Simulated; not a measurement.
### Question
Each is relaxed and computed with DFT-LDA with PAW potentials. Which is the only metal?
(A) LiBH4, Ama2 (Pearson symbol oS24)
(B) SiB2Mo5, I4/mcm (Mo on 16l, Mo on 4c, B on 8h, Si on 4a)
(C) Si4P4Os, P1 (Pearson symbol aP9)
(D) BP, zinc blende

### Answer
B, SiB2Mo5, I4/mcm (Mo on 16l, Mo on 4c, B on 8h, Si on 4a). SiB2Mo5: metal; BP: gap 1.14 eV (indirect); LiBH4: gap 4.72 eV (indirect); Si4P4Os: gap 1.30 eV (indirect). Standing as an ambient phase not checked: SiB2Mo5, I4/mcm (Mo on 16l, Mo on 4c, B on 8h, Si on 4a); LiBH4, Ama2 (Pearson symbol oS24); Si4P4Os, P1 (Pearson symbol aP9). Perhaps ordered models of mixed-site phases: Si4P4Os, P1 (Pearson symbol aP9). All cells were relaxed under the symmetry of their starts (and spin orders); stability against distortions was not tested throughout. Rows with no word on spin ran without spin polarisation. Scalar-relativistic: spin–orbit coupling is off unless named, which matters more the heavier the elements.

Potentials: the later of the program's two PAW sets.
